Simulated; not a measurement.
## Zr started on a Sn site and a Sn vacancy, 7.47 Å apart on the ideal sites in rutile SnO2, 71 atoms, charge 0

Method: DFT, PBEsol, PAW, plane waves.

Command:

```sh
dft run in.yaml --threads 2 --pin off --max-ram 20900MiB --runs-dir r --events-out ev --progress --plain --backend cuda --devices 0, --max-vram 18GiB
```

The input less its lattice and atoms:

```yaml
crystal:
  symmetry: { detect: false }
kpoints:
  mp_grid: { grid: [1, 1, 1], shift: [0.25, 0.25, 0.25] }
hamiltonian:
  xc: pbesol
scf:
  occupations: { method: fermi_dirac, width: 0.01 }
relax:
  f_tol: 0.03
  max_steps: 80
  escape_saddle: false
  adjacent_minimum: "off"
output:
  forces: true
  eigenvalues: true
  populations: true
```

Start:

```xyz
71
Lattice="9.5381 0.0000 0.0000 0.0000 9.5381 0.0000 0.0000 0.0000 9.6363" Properties=species:S:1:pos:R:3 pbc="T T T"
Sn    0.0260    0.0064    3.2115
Sn    0.0009    9.5138    6.4354
Sn    0.0113    4.7475    9.6259
Sn    9.5262    4.7551    3.2517
Sn    0.0048    4.7671    6.4478
Sn    4.7589    9.5330    9.6167
Sn    4.7480    9.5174    3.2224
Sn    4.7676    9.5184    6.4305
Sn    4.7707    4.7634    0.0157
Sn    4.7655    4.7664    6.4357
Sn    2.3868    2.3994    1.6213
Sn    2.4011    2.3763    4.8080
Sn    2.3710    2.4085    8.0520
Sn    2.3813    7.1401    1.6056
Sn    2.3786    7.1622    4.8169
Sn    2.3757    7.1566    8.0112
Sn    7.1463    2.3801    1.5926
Sn    7.1502    2.3992    4.7865
Sn    7.1445    2.3726    8.0199
Sn    7.1055    7.1463    1.6360
Sn    7.1937    7.1658    4.7986
Sn    7.1424    7.1574    8.0416
Zr    4.7692    4.7423    3.2188
O     1.4446    1.4481    0.0166
O     1.4522    1.4758    3.2299
O     1.4800    1.4545    6.3965
O     1.4569    6.2615    0.0345
O     1.4851    6.2252    3.1936
O     1.4907    6.2636    6.4527
O     6.2352    1.4539    9.6300
O     6.2537    1.4757    3.1994
O     6.2489    1.4625    6.4318
O     6.2027    6.2287    0.0122
O     6.2569    6.2566    3.1954
O     6.2381    6.2404    6.4476
O     3.2949    3.2875    0.0006
O     3.3016    3.3167    3.2182
O     3.3082    3.3004    6.4323
O     3.3089    8.0956    0.0016
O     3.2798    8.0851    3.1626
O     3.2879    8.0910    6.4013
O     8.0949    3.2928    9.6055
O     8.0773    3.2966    3.1959
O     8.0828    3.3353    6.4377
O     8.1136    8.0811    9.6241
O     8.0810    8.0820    3.2314
O     8.0591    8.0584    6.4507
O     0.9622    3.8467    1.5754
O     0.9141    3.8594    4.8378
O     0.9486    3.8459    8.0488
O     0.9610    8.6147    1.6019
O     0.9194    8.6252    4.8165
O     0.9130    8.5889    8.0327
O     5.7242    3.8261    1.6129
O     5.6778    3.8351    4.8040
O     5.6868    3.8345    8.0382
O     5.6876    8.6079    1.6051
O     5.6655    8.6050    4.8250
O     5.6883    8.6305    8.0198
O     3.8168    0.9308    1.6319
O     3.8628    0.9106    4.8163
O     3.8614    0.9324    8.0000
O     3.8369    5.6769    1.5942
O     3.8840    5.6952    4.8174
O     3.8482    5.6941    8.0527
O     8.6352    0.9274    1.6175
O     8.6364    0.9165    4.8237
O     8.6074    0.9234    8.0186
O     8.6084    5.7054    1.5948
O     8.6314    5.6850    4.8080
O     8.5954    5.6962    8.0249
```

Steps:

| step | energy less the first (eV) | largest force component (eV/Å) |
| --- | --- | --- |
| start | 0.000 | 1.587 |
| 1 | -0.818 | 0.644 |
| 2 | -0.995 | 0.094 |
| 3 | -1.000 | 0.035 |
| 4 | -1.001 | 0.006 |

End:

```
Sn Zr O
1.0
     9.53809    0.00000    0.00000
     0.00000    9.53809    0.00000
     0.00000    0.00000    9.63630
Sn Zr O
22 1 48
Direct
  0.00029 0.00004 0.33004
  0.00009 0.99983 0.67044
  0.00019 0.49989 0.99998
  0.99977 0.49978 0.33342
  0.00068 0.50014 0.66673
  0.50013 0.99992 0.00001
  0.50005 0.99951 0.33340
  0.50041 0.00042 0.66675
  0.50018 0.49995 0.99921
  0.50005 0.49980 0.66791
  0.24644 0.24620 0.16462
  0.25016 0.24988 0.49949
  0.24778 0.24752 0.83515
  0.24933 0.75073 0.16562
  0.24903 0.75105 0.50069
  0.24949 0.75083 0.83403
  0.75100 0.24908 0.16561
  0.75131 0.24877 0.50069
  0.75107 0.24925 0.83404
  0.75458 0.75430 0.16485
  0.75030 0.75004 0.50029
  0.75207 0.75183 0.83547
  0.50046 0.50017 0.33293
  0.15296 0.15277 0.99935
  0.15282 0.15248 0.33416
  0.15405 0.15378 0.66527
  0.15543 0.64976 0.99947
  0.15621 0.64894 0.33459
  0.15497 0.65027 0.66618
  0.65007 0.15511 0.99948
  0.64921 0.15594 0.33459
  0.65058 0.15467 0.66618
  0.65167 0.65141 0.00120
  0.65535 0.65505 0.33144
  0.65351 0.65324 0.66760
  0.34863 0.34851 0.00048
  0.34531 0.34502 0.33151
  0.34670 0.34651 0.66753
  0.35026 0.84483 0.00000
  0.35106 0.84347 0.33446
  0.35013 0.84561 0.66601
  0.84510 0.35002 0.00001
  0.84365 0.35087 0.33445
  0.84582 0.34990 0.66601
  0.84732 0.84721 0.99909
  0.84752 0.84732 0.33531
  0.84641 0.84623 0.66636
  0.09606 0.40280 0.16699
  0.09665 0.40255 0.49987
  0.09674 0.40320 0.83328
  0.09865 0.89610 0.17704
  0.09674 0.90351 0.50046
  0.10374 0.90171 0.82334
  0.59779 0.40151 0.16573
  0.59779 0.40254 0.50190
  0.59798 0.40269 0.83294
  0.59755 0.90408 0.16681
  0.59753 0.90347 0.50010
  0.59675 0.90334 0.83321
  0.40310 0.09588 0.16699
  0.40285 0.09639 0.49987
  0.40349 0.09652 0.83330
  0.40179 0.59757 0.16576
  0.40283 0.59757 0.50187
  0.40297 0.59776 0.83292
  0.89643 0.09848 0.17707
  0.90380 0.09653 0.50045
  0.90196 0.10350 0.82331
  0.90438 0.59731 0.16681
  0.90375 0.59730 0.50010
  0.90363 0.59653 0.83319
```

The run converged.

Time: 28 s of wall time on one NVIDIA H100 with 2 processor threads, on a host shared with other runs; peak host memory 1.5 GiB.

Problem. How much energy did the relaxation gain, and which atom moved most?

Solution. 1.00 eV in 4 steps, from a start with small random displacements; atom 51 (O) moved 0.13 Å, the median atom 0.03 Å (drift of the whole cell removed).

The run had no spin, and a state with a moment may lie lower. The one k point has no symmetry partners, which can distort the end along one axis.
